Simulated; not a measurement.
Problem. Al₄C₃ in space group R-3m (No. 166; Al on 6c, Al on 6c, C on 6c, C on 3a) is relaxed with LDA (plane waves, PAW). What lattice parameters of the conventional cell result?

Solution. a = 3.312 Å, c = 24.771 Å.

Problem. Give the free coordinates with the occupied sites.

Solution. In one choice of origin and axes:

```
atom  site  symmetry       x       y       z
----  ----  --------  ------  ------  ------
Al      6c        3m  0.0000  0.0000  0.1300
Al      6c        3m  0.0000  0.0000  0.2935
C       6c        3m  0.0000  0.0000  0.2167
C       3a       -3m  0.0000  0.0000  0.0000
```

Problem. Is it a metal or does it have a gap at this level?

Solution. A gap of 1.31 eV, indirect.

The workflow started from a Materials Project entry (that database holds measured and hypothetical structures alike); the Crystallography Open Database files this formula in space group No. 166, but the cells were not matched. Whether it is the stable phase at ambient conditions was not checked. The cell was relaxed with LDA under the symmetry of its start; whether a distortion lowers the energy is not shown.

Potentials: the later of the program's two PAW sets.
